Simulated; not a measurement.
Monolayer VP4Si2 (MA2Z4 (prismatic core, outer Z over the empty site)-type, P-6m2 in the vacuum cell, 7 atoms) is relaxed with PBE (plane waves, PAW). What in-plane lattice and thickness result?

a = 3.488 Å; 9.25 Å between the outermost nuclei.

Electronic character: metallic. Work function: 5.31 eV. Magnetic order: ferromagnetic. Net moment: 0.14 μB per atom.

The layer was typed in or built on a layer type; whether it exists free-standing was not checked. Symmetry was held in the PBE relaxation; whether a distortion lowers the energy is not shown. The final state is ferromagnetic, chosen from 2 collinear starts compared on coarse meshes (ties went to the first, and starts can fall back to one state), not a proven ground state. A small band overlap can be real or an error of a semilocal functional.

Potentials: the later of the program's two PAW sets.
